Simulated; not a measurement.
Input:

Input:
```yaml
crystal:
  lattice:
    - [-2.21, 2.21, 2.21]
    - [2.21, -2.21, 2.21]
    - [2.21, 2.21, -2.21]
  atoms:
    - { symbol: C, position: [0.5, 0.75, 0.25] }
    - { symbol: C, position: [0.25, 0.5, 0.75] }
    - { symbol: C, position: [0.75, 0.5, 0.25] }
    - { symbol: C, position: [0.5, 0.25, 0.75] }
    - { symbol: C, position: [0.25, 0.75, 0.5] }
    - { symbol: C, position: [0.75, 0.25, 0.5] }
kpoints:
  mp_grid: { grid: [8, 8, 8] }
hamiltonian:
  xc: r2scan
  pseudopotentials: { kind: paw }
scf:
  occupations: { method: gaussian, width: 0.05 }
relax:
  f_tol: 0.02
  max_steps: 150
  cell: {}
output: { eigenvalues: true }
```

Output (shortened):

```
Pseudopotential: C, paw, valence charge 4
Functional definition: r2SCAN
Crystal: 6 atoms, lattice volume = 43.175 Å³
Basis set: ecut = 500 eV, 1061 PW (Γ), exchange–correlation on 120×120×120 points (64 copies of the dense FFT grid, shifted against one another)
Bands: 18, of which v1, the nominal top of the filled ones, is band 12 counted from 1 (11 counted from 0)
Symmetry: 48 space group operations
Space group: Im-3m (ITA 229), of the structure as read, at distance tolerance 3.5e-5 Å
k-points: 29 of 512
SCF iter   1: F=—  HF=-1506.421483 eV  |F-HF|=—  |Δ(HF+E_count)|=         —  Δρ=9.99e-3  dr2=1.47e-2  dr2_τ=1.02e0  ethr=1.77e-3  ⟨swp⟩=6.9  Hψ=2804  notcnv=0
preconditioner: auto → none
SCF iter   2: F=—  HF=-1506.591222 eV  |F-HF|=—  |Δ(HF+E_count)|=   1.70e-1  Δρ=5.88e-3  dr2=4.86e-3  dr2_τ=2.12e-4  ethr=6.14e-5  ⟨swp⟩=2.1  Hψ=1235  notcnv=0  defer=44
SCF iter   3: F=—  HF=-1506.592583 eV  |F-HF|=—  |Δ(HF+E_count)|=   1.36e-3  Δρ=1.23e-3  dr2=2.23e-4  dr2_τ=6.53e-5  ethr=2.02e-5  ⟨swp⟩=2.8  Hψ=826  notcnv=0  defer=44
SCF iter   4: F=—  HF=-1506.592666 eV  |F-HF|=—  |Δ(HF+E_count)|=   8.29e-5  Δρ=4.31e-4  dr2=2.56e-5  dr2_τ=4.15e-6  ethr=9.30e-7  ⟨swp⟩=2.5  Hψ=821  notcnv=0  defer=44
SCF iter   5: F=—  HF=-1506.592678 eV  |F-HF|=—  |Δ(HF+E_count)|=   1.19e-5  Δρ=1.05e-4  dr2=1.47e-6  dr2_τ=2.79e-7  ethr=1.07e-7  ⟨swp⟩=2.2  Hψ=810  notcnv=0  defer=44
SCF iter   6: F=-1506.592679 eV  HF=-1506.592679 eV  |F-HF|=5.28e-10  |Δ(HF+E_count)|=   1.08e-6  Δρ=2.15e-6  dr2=1.32e-9  dr2_τ=3.23e-10  ethr=4.17e-10  ⟨swp⟩=8.9  Hψ=2699  notcnv=0
SCF 1 converged in 6 iterations: F = -1506.592679 eV  dr2 = 1.32e-9
relax step   1: F+E_penalty+E_count = -1506.59267911 eV  Δ(F+E_penalty+E_count) = +0.000e0 eV  max|allowed force component| = 1.791e-16 eV/Å  Δτ_max = 0.0000 Å  P = -11.466 GPa  Ω = 43.175 Å³  (6 SCF iters, dr2 threshold 1.00e-7 eV, accepted)
Crystal: 6 atoms, lattice volume = 42.261 Å³
iter 1 solved again at ethr=4.50e-5 eV; its pass at ethr=3.10e-3 eV (dr2=1.08e-2 eV) is discarded
SCF iter   1: F=—  HF=-1506.634838 eV  |F-HF|=—  |Δ(HF+E_count)|=         —  Δρ=4.45e-3  dr2=9.78e-3  dr2_τ=8.23e-3  ethr=4.50e-5  ⟨swp⟩=1.9  Hψ=3568  notcnv=0
preconditioner: auto → none
SCF iter   2: F=—  HF=-1506.639753 eV  |F-HF|=—  |Δ(HF+E_count)|=   4.92e-3  Δρ=1.70e-3  dr2=1.44e-3  dr2_τ=4.26e-5  ethr=4.07e-5  ⟨swp⟩=3.0  Hψ=1027  notcnv=0
SCF iter   3: F=—  HF=-1506.639497 eV  |F-HF|=—  |Δ(HF+E_count)|=   2.56e-4  Δρ=1.45e-4  dr2=5.30e-6  dr2_τ=5.10e-7  ethr=6.01e-6  ⟨swp⟩=2.9  Hψ=918  notcnv=0
SCF iter   4: F=—  HF=-1506.639499 eV  |F-HF|=—  |Δ(HF+E_count)|=   2.07e-6  Δρ=2.65e-5  dr2=2.96e-7  dr2_τ=2.66e-8  ethr=2.50e-9  ⟨swp⟩=8.4  Hψ=2862  notcnv=0
SCF iter   5: F=-1506.639499 eV  HF=-1506.639499 eV  |F-HF|=2.15e-9  |Δ(HF+E_count)|=   7.85e-8  Δρ=3.60e-6  dr2=1.73e-9  dr2_τ=2.24e-10  ethr=1.23e-9  ⟨swp⟩=2.0  Hψ=1782  notcnv=0
SCF 2 converged in 5 iterations: F = -1506.639499 eV  dr2 = 1.73e-9
relax step   2: F+E_penalty+E_count = -1506.63949885 eV  Δ(F+E_penalty+E_count) = -4.682e-2 eV  max|allowed force component| = 1.681e-16 eV/Å  Δτ_max = 0.0000 Å  P = -4.748 GPa  Ω = 42.261 Å³  energy of the carried Pulay correction = +2.353e-4 eV  (5 SCF …
Crystal: 6 atoms, lattice volume = 41.638 Å³
Basis set: ecut = 500 eV, 1055 PW (Γ), exchange–correlation on 120×120×120 points (64 copies of the dense FFT grid, shifted against one another)
iter 1 solved again at ethr=2.25e-5 eV; its pass at ethr=3.10e-3 eV (dr2=5.40e-3 eV) is discarded
SCF iter   1: F=—  HF=-1506.646329 eV  |F-HF|=—  |Δ(HF+E_count)|=         —  Δρ=3.17e-3  dr2=4.89e-3  dr2_τ=4.10e-3  ethr=2.25e-5  ⟨swp⟩=1.9  Hψ=3573  notcnv=0
preconditioner: auto → none
SCF iter   2: F=—  HF=-1506.648668 eV  |F-HF|=—  |Δ(HF+E_count)|=   2.34e-3  Δρ=1.21e-3  dr2=7.19e-4  dr2_τ=2.15e-5  ethr=2.04e-5  ⟨swp⟩=3.0  Hψ=936  notcnv=0
SCF iter   3: F=—  HF=-1506.648541 eV  |F-HF|=—  |Δ(HF+E_count)|=   1.27e-4  Δρ=1.05e-4  dr2=2.70e-6  dr2_τ=2.53e-7  ethr=3.00e-6  ⟨swp⟩=2.9  Hψ=922  notcnv=0
SCF iter   4: F=—  HF=-1506.648542 eV  |F-HF|=—  |Δ(HF+E_count)|=   7.99e-7  Δρ=1.88e-5  dr2=1.49e-7  dr2_τ=1.39e-8  ethr=2.50e-9  ⟨swp⟩=8.0  Hψ=2798  notcnv=0
SCF iter   5: F=-1506.648542 eV  HF=-1506.648542 eV  |F-HF|=1.06e-9  |Δ(HF+E_count)|=   3.70e-8  Δρ=2.57e-6  dr2=8.51e-10  dr2_τ=1.12e-10  ethr=6.20e-10  ⟨swp⟩=2.0  Hψ=1703  notcnv=0
SCF 3 converged in 5 iterations: F = -1506.648542 eV  dr2 = 8.51e-10
relax step   3: F+E_penalty+E_count = -1506.64854176 eV  Δ(F+E_penalty+E_count) = -9.043e-3 eV  max|allowed force component| = 1.671e-16 eV/Å  Δτ_max = 0.0000 Å  P = +0.240 GPa  Ω = 41.638 Å³  energy of the carried Pulay correction = +3.987e-4 eV  (5 SCF …
Crystal: 6 atoms, lattice volume = 41.668 Å³
iter 1 solved again at ethr=5.23e-8 eV; its pass at ethr=3.10e-3 eV (dr2=1.26e-5 eV) is discarded
SCF iter   1: F=—  HF=-1506.648551 eV  |F-HF|=—  |Δ(HF+E_count)|=         —  Δρ=1.53e-4  dr2=1.14e-5  dr2_τ=9.51e-6  ethr=5.23e-8  ⟨swp⟩=2.0  Hψ=3391  notcnv=0
preconditioner: auto → none
SCF iter   2: F=—  HF=-1506.648556 eV  |F-HF|=—  |Δ(HF+E_count)|=   5.22e-6  Δρ=5.86e-5  dr2=1.68e-6  dr2_τ=4.96e-8  ethr=4.74e-8  ⟨swp⟩=2.0  Hψ=850  notcnv=0
SCF iter   3: F=-1506.648556 eV  HF=-1506.648556 eV  |F-HF|=2.90e-10  |Δ(HF+E_count)|=   3.15e-7  Δρ=5.01e-6  dr2=6.26e-9  dr2_τ=5.69e-10  ethr=5.98e-10  ⟨swp⟩=3.2  Hψ=2233  notcnv=0
SCF 4 converged in 3 iterations: F = -1506.648556 eV  dr2 = 6.26e-9
relax step   4: F+E_penalty+E_count = -1506.64855557 eV  Δ(F+E_penalty+E_count) = -1.381e-5 eV  max|allowed force component| = 1.965e-16 eV/Å  Δτ_max = 0.0000 Å  P = -0.005 GPa  Ω = 41.668 Å³  energy of the carried Pulay correction = +3.909e-4 eV  (3 SCF …
Crystal: 6 atoms, lattice volume = 41.668 Å³
iter 1 solved again at ethr=3.10e-8 eV; its pass at ethr=3.10e-3 eV (dr2=7.44e-6 eV) is discarded
SCF iter   1: F=—  HF=-1506.648078 eV  |F-HF|=—  |Δ(HF+E_count)|=         —  Δρ=6.29e-5  dr2=1.61e-7  dr2_τ=4.68e-7  ethr=3.10e-8  ⟨swp⟩=4.0  Hψ=4309  notcnv=0
preconditioner: auto → none
SCF iter   2: F=—  HF=-1506.648078 eV  |F-HF|=—  |Δ(HF+E_count)|=   5.64e-8  Δρ=3.20e-5  dr2=3.95e-8  dr2_τ=2.87e-8  ethr=6.71e-10  ⟨swp⟩=2.4  Hψ=852  notcnv=0
SCF iter   3: F=—  HF=-1506.648078 eV  |F-HF|=—  |Δ(HF+E_count)|=   1.98e-7  Δρ=1.28e-6  dr2=2.55e-10  dr2_τ=4.61e-11  ethr=1.65e-10  ⟨swp⟩=2.0  Hψ=870  notcnv=0
SCF iter   4: F=—  HF=-1506.648078 eV  |F-HF|=—  |Δ(HF+E_count)|=  2.46e-10  Δρ=4.59e-7  dr2=8.47e-11  dr2_τ=1.12e-11  ethr=1.00e-12  ⟨swp⟩=6.7  Hψ=2327  notcnv=0
SCF iter   5: F=-1506.648078 eV  HF=-1506.648078 eV  |F-HF|=4.09e-12  |Δ(HF+E_count)|=  2.39e-11  Δρ=1.37e-7  dr2=7.37e-12  dr2_τ=2.81e-13  ethr=1.00e-12  ⟨swp⟩=4.0  Hψ=1623  notcnv=0
SCF 5 converged in 5 iterations: F = -1506.648078 eV  dr2 = 7.37e-12
relax step   5: F+E_penalty+E_count = -1506.64807792 eV  Δ(F+E_penalty+E_count) = +4.777e-4 eV  max|allowed force component| = 1.342e-16 eV/Å  Δτ_max = 0.0000 Å  P = +0.017 GPa  Ω = 41.668 Å³  stress off target by 1.69e-2 GPa  SCF on the basis re-selected at …
basis re-selected at this cell: Δ(F+E_penalty+E_count) = +4.777e-4 eV, ΔP = +0.022 GPa vs the last step
the relaxation is at rest under the 48 symmetry operations that the run kept from its start: a minimum is not shown …
SCF converged after 5 iterations
Stability not checked: this state was not tested for a lower state beside it, because too few of the mixer's solves of this state at the end of the SCF gave a …
Free energy (F): -1506.648078 eV
Harris-Foulkes:  -1506.648078 eV  (|F-HF|=4.09e-12)
Internal energy: -1506.648078 eV  (E = F + TS)
E sigma→0 (E₀):  -1506.648078 eV
Fermi energy:    11.295574 eV
--- Per-component energies (eV) ---
  E_band       = 21.733208
  E_kinetic    = 549.361665
  E_local      = -640.760024  (includes V_loc(G=0)·N_el)
  E_nonlocal   = 158.197850
  E_hartree    = 183.948864
  E_xc         = -285.576311
  E_vxc        = -395.306648  (∫ρ·V_xc dr)
  E_paw        = -604.083988  (= ΣΔE_a)
  E_vpaw       = -39.073154  (= ΣTr[D̂ρ^β])
  E_aug_tail   = 0.000026  (compensation charges beyond the density's cutoff)
  E_vtau       = 21.415827  (kinetic-family band-sum trace: ∫τ·v_τ [+ j·A + Jᵃ·Aᵃ] dr)
  E_ewald      = -867.587519
  E_core_change = -0.148642  (= ΣΔE_core)
  E_smearing   =  0.000000  (= −TS)
  E_closure    = 0.000000  (closes the sum)
  Σ components = -1506.648078   (vs F -1506.648078, Δ=0.00e0)
  [band-id]    e_kinetic+e_local+e_nonlocal+2·e_hartree+e_vxc+e_vpaw+e_augmentation_tail+e_vtau = 21.733271   (vs E_band 21.733208, Δ=6.28e-5)
--- Forces (eV/Å), atoms counted from 1 ---
  atom   1  C      0.00000000     0.00000000     0.00000000
  atom   2  C      0.00000000     0.00000000     0.00000000
  atom   3  C      0.00000000     0.00000000     0.00000000
  atom   4  C      0.00000000     0.00000000     0.00000000
  atom   5  C      0.00000000     0.00000000     0.00000000
  atom   6  C      0.00000000     0.00000000     0.00000000
  max |Σ_I F_I| component: 9.08e-17 eV/Å
--- Stress (GPa, compression-positive) ---
        0.016935       0.000000       0.000000
        0.000000       0.016935       0.000000
        0.000000       0.000000       0.016935
  P = ⅓ Tr σ = 0.0169 GPa (0.169 kbar)
--- Band table (eV; the first three rows and the last of 29) ---
  k-point 0: bands = ["-11.6642", "-3.2353", "-3.2353", "-0.7961", "-0.7961", "-0.7961", "3.7101", "3.7101", "3.7101", "5.3381", "5.3381", "5.3381", "15.3115", "15.3115", "15.3115", "16.9770", "21.7346", "21.7346"]
  k-point 1: bands = ["-11.4899", "-4.1225", "-3.5665", "-1.0664", "-0.2881", "-0.1132", "3.1605", "3.4230", "4.2277", "5.3078", "5.7297", "6.0345", "14.9463", "14.9686", "15.5363", "17.5963", "21.9894", "22.2923"]
  k-point 2: bands = ["-10.9771", "-5.6794", "-4.1156", "-1.5780", "0.7715", "0.8505", "2.4149", "3.0702", "5.1077", "5.4019", "6.2694", "7.1517", "14.5566", "14.5604", "16.1829", "19.1555", "21.1280", "21.7189"]
  k-point 28: bands = ["-8.0193", "-8.0193", "-3.7318", "-3.7318", "-3.7318", "-2.0506", "5.8448", "5.8448", "5.8448", "10.0038", "10.0038", "10.0038", "14.3703", "14.3703", "14.3703", "15.7147", "21.2784", "21.2784"]
--- Relaxed structure (4 steps of the walk, 4 accepted, 1 SCFs on fresh bases) ---
  F+E_penalty+E_count = -1506.64807792 eV   max|allowed force component| = 1.342e-16 eV/Å   (the final SCF, on the basis selected at the relaxed cell)
  cell:  # Å, volume = 41.6677 Å³
    - [-2.1839698218267807, 2.1839698218267807, 2.1839698218267807]
    - [2.1839698218267807, -2.1839698218267807, 2.1839698218267807]
    - [2.1839698218267807, 2.1839698218267807, -2.1839698218267807]
  atoms:
    - { symbol: C, position: [0.5, 0.75, 0.25] }
    - { symbol: C, position: [0.25, 0.5, 0.75] }
    - { symbol: C, position: [0.75, 0.5, 0.25] }
    - { symbol: C, position: [0.5, 0.25, 0.75] }
    - { symbol: C, position: [0.25, 0.75, 0.5] }
    - { symbol: C, position: [0.75, 0.25, 0.5] }
```

Cost: about 23 core-seconds (a rough figure) on shared cores.

The start of the workflow was typed in or built on a structure type; neither database checked (COD, Materials Project) lists it. It is not the phase usual at ambient conditions (space group No. 194, 227). The cell was relaxed with r²SCAN under the symmetry of its start; its stability against distortions is not shown here.

Potentials: the later of the program's two PAW sets.

The program is a plane-wave DFT code.
